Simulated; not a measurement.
SiHCl3 on a (111) slab of Al (Fm-3m (No. 225)), 3 planes, outer planes Al (top) and Al (bottom), 1 a cell of 61.8 Å², relaxed and still whole (its atoms last):

```yaml
crystal:
  lattice:
    - [8.44864, 0.00000, 0.00000]
    - [-4.22432, 7.31673, 0.00000]
    - [0.00000, 0.00000, 25.61646]
  atoms:
    - { symbol: Al, position: [0.22222, 0.11111, 0.31230] }
    - { symbol: Al, position: [0.22222, 0.44444, 0.31230] }
    - { symbol: Al, position: [0.22222, 0.77778, 0.31230] }
    - { symbol: Al, position: [0.55556, 0.11111, 0.31230] }
    - { symbol: Al, position: [0.55556, 0.44444, 0.31230] }
    - { symbol: Al, position: [0.55556, 0.77778, 0.31230] }
    - { symbol: Al, position: [0.88889, 0.11111, 0.31230] }
    - { symbol: Al, position: [0.88889, 0.44444, 0.31230] }
    - { symbol: Al, position: [0.88889, 0.77778, 0.31230] }
    - { symbol: Al, position: [0.44446, 0.22209, 0.40526] }
    - { symbol: Al, position: [0.44451, 0.55578, 0.40505] }
    - { symbol: Al, position: [0.44437, 0.88901, 0.40505] }
    - { symbol: Al, position: [0.77792, 0.22239, 0.40475] }
    - { symbol: Al, position: [0.77821, 0.55587, 0.40526] }
    - { symbol: Al, position: [0.77760, 0.88897, 0.40448] }
    - { symbol: Al, position: [0.11129, 0.22264, 0.40445] }
    - { symbol: Al, position: [0.11129, 0.55587, 0.40502] }
    - { symbol: Al, position: [0.11148, 0.88880, 0.40493] }
    - { symbol: Al, position: [0.66716, 0.33344, 0.49802] }
    - { symbol: Al, position: [0.66693, 0.66721, 0.49769] }
    - { symbol: Al, position: [0.66707, 0.00044, 0.49740] }
    - { symbol: Al, position: [0.00013, 0.33352, 0.49726] }
    - { symbol: Al, position: [0.00014, 0.66685, 0.49806] }
    - { symbol: Al, position: [0.00002, 0.00050, 0.49626] }
    - { symbol: Al, position: [0.33348, 0.33369, 0.49762] }
    - { symbol: Al, position: [0.33376, 0.66692, 0.49774] }
    - { symbol: Al, position: [0.33370, 0.00047, 0.49806] }
    - { symbol: Cl, position: [0.01816, 0.00839, 0.70829] }
    - { symbol: Si, position: [0.94324, 0.06865, 0.63841] }
    - { symbol: Cl, position: [0.66367, 0.93801, 0.63391] }
    - { symbol: Cl, position: [0.04654, 0.34546, 0.63318] }
    - { symbol: H, position: [0.01547, 0.00733, 0.59444] }
```

Level of theory: DFT PBE+D3(BJ), scalar-relativistic, plane waves, PAW. Cutoff 420 eV; k points 3×3×1 on the computed 32-atom cell (Γ-centred); Gaussian smearing, width 0.10 eV; no spin polarisation. The cell repeats along c with a dipole correction in the vacuum.

It binds with 0.46 eV a molecule against the clean slab and the free molecule (no zero-point or thermal terms); its shortest contact is H–Al 2.52 Å. Take first-order desorption with no barrier to adsorption, no reaction on the face and an assumed prefactor of 10^13 s⁻¹.

Task: How long does a molecule stay at 400 K?

Result: τ = ν⁻¹·exp(E/k_BT) with k_BT = 0.0345 eV: E/k_BT = 13.3, so τ ≈ 6×10^-8 s. At about one hit a site a second (10⁻⁶ mbar) the coverage is near τ × 1 s⁻¹, so a layer needs roughly 2×10^1 mbar.

Task: Where does its peak lie in a desorption experiment heated at 2 K/s?

Result: The peak obeys E/(k_B·T_p²) = (ν/β)·exp(−E/k_BT_p). Solving gives T_p ≈ 172 K (E/k_BT_p = 31.0). An error of 0.1 eV in E moves it by about 37 K, and larger molecules have larger prefactors, which lowers it.

Task: Is this physisorption or chemisorption?

Result: The tightest contact, Cl–Al 3.50 Å, is 1.57 times the sum of covalent radii, and deformation and lateral interaction add up to -0.01 eV; about 0.01 e cross the plane between them. This is physisorption.

Wall-clock times, where recorded: PBE+D3(BJ) cell relaxation, 2.6 s on 2 threads; PBE+D3(BJ) single point (3 runs, 5 to 32 atoms), 6.1 to 25 s each on 4 threads; PBE+D3(BJ) relaxation (5 runs, 5 to 32 atoms), 14 s to 12 min each on 4 threads. They ran on various Arm Neoverse and Intel Xeon processors. Launch command of the longest: `dft run input.yaml --threads 4 --pin off --max-ram 10240MiB --backend cpu --events-out ev --progress --plain --runs-dir out`. The times give a sense of scale, and aren't a controlled comparison. The hosts were shared with other jobs. The program was a development build.
